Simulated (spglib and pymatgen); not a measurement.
BiClO in P4/nmm

Space group P4/nmm, origin choice 1 (No. 129); a = b = 3.8934 Å, c = 7.4932 Å, α = β = γ = 90.00°

```tsv
atom	site	symmetry	x	y	z
Bi	2c	4mm	0.5000	0.0000	0.1677
Cl	2c	4mm	0.0000	0.5000	0.3464
O	2a	-4m2	0.0000	0.0000	0.0000
```

### Question
What layers does a cut along (001) meet, and what is the surface unit cell?

### Answer
Surface mesh 3.893 Å × 3.893 Å, angle 90.0°, area 15.16 Å². The stacking repeats (up to a lateral shift) every 7.493 Å. Layers (atoms within 0.1 Å grouped), per mesh:

| layer | height (Å) | atoms | gap to next (Å) |
|---|---|---|---|
| 1 | 0.00 | Cl | 1.34 |
| 2 | 1.34 | Bi | 1.26 |
| 3 | 2.60 | O2 | 1.26 |
| 4 | 3.85 | Bi | 1.34 |
| 5 | 5.19 | Cl | 2.30 |

Structure: Materials Project mp-22939, relaxed with DFT. By spglib and pymatgen, symprec 0.01 Å.
